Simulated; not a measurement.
Ta2NS2:
```yaml
crystal:
  lattice:
    - [3.30268, 0.00000, 0.00000]
    - [-1.65134, 2.86020, 0.00000]
    - [0.00000, 0.00000, 37.00000]
  atoms:
    - { symbol: S, position: [0.33333, 0.66667, 0.42710] }
    - { symbol: Ta, position: [0.66667, 0.33333, 0.46957] }
    - { symbol: N, position: [0.00000, 0.00000, 0.50000] }
    - { symbol: Ta, position: [0.33333, 0.66667, 0.53043] }
    - { symbol: S, position: [0.66667, 0.33333, 0.57290] }
```
The layer is periodic in x and y and isolated along z.

Relaxed with r²SCAN+D4. Special points in fractions of this cell's reciprocal vectors: Γ (0.000, 0.000, 0.000); M (0.500, 0.000, 0.000); K (0.333, 0.333, 0.000).

List the band energies nearest the Fermi level at these points for r²SCAN+D4 with spin–orbit coupling in a plane-wave PAW code.

In eV from the Fermi level; about four levels below and three above (degenerate sets whole), none deeper than 8.9 eV; points with the same levels are listed once.

```csv
k,below,above
Γ,-1.34 -1.34 -0.21 -0.21,0.69 0.69 1.48 1.48
M,-2.73 -2.73 -2.69 -2.69,1.10 1.10 1.49 1.49
K,-0.25 -0.25 -0.17 -0.17,0.54 0.54 2.50 2.50
```

Space group P-3m1 (M2XT2 MXene (fcc sites)-type). The layer was typed in or built on a layer type; whether it exists free-standing was not checked. Symmetry was held in the r²SCAN+D4 relaxation; its stability against distortions is not shown here. The workflow began spin-polarised and lost its moments.

Potentials: the later of the program's two PAW sets.
